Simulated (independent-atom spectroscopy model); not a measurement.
**X-ray reflectivity of NiO / Si**

Model calculation of the specular X-ray reflectivity by Parratt recursion with Névot-Croce roughness and Henke factors; no beam divergence or background; θ is the grazing angle of incidence, not 2θ. Photon energy 8047.8 eV; layers from the top.

```tsv
layer	density (g/cm³)	thickness (nm)	roughness of its top (nm)
NiO	6.16	40.3	0.99
Si	2.33	substrate	0.27
```

(θ (°), log₁₀ R): (0.070, 0.00), (0.090, 0.00), (0.110, -0.01), (0.130, -0.01), (0.150, -0.01), (0.170, -0.01), (0.190, -0.01), (0.210, -0.01), (0.230, -0.01), (0.250, -0.02), (0.270, -0.02), (0.290, -0.03), (0.310, -0.04), (0.330, -0.07), (0.350, -0.51), (0.370, -0.53), (0.390, -0.92), (0.410, -1.53), (0.430, -0.98), (0.450, -1.25), (0.470, -2.44), (0.490, -1.63), (0.510, -1.42), (0.530, -1.73), (0.550, -2.88), (0.570, -2.18), (0.590, -1.82), (0.610, -1.94), (0.630, -2.60), (0.650, -3.25), (0.670, -2.32), (0.690, -2.17), (0.710, -2.42), (0.730, -3.34), (0.750, -3.30), (0.770, -2.60), (0.790, -2.51), (0.810, -2.80), (0.830, -3.83), (0.850, -3.57), (0.870, -2.91), (0.890, -2.81), (0.910, -3.08), (0.930, -4.00), (0.950, -3.94), (0.970, -3.22), (0.990, -3.09), (1.010, -3.30), (1.030, -4.01), (1.050, -4.32), (1.070, -3.54), (1.090, -3.36), (1.110, -3.50), (1.130, -4.01), (1.150, -4.56), (1.170, -3.87), (1.190, -3.62), (1.210, -3.68), (1.230, -4.04), (1.250, -4.58)

The reflectivity stays below one half from 0.35° on. Away from its ends the grid shows 9 minima deeper than 0.02 in log₁₀ R, and log₁₀ R is -4.6 at 1.25°.
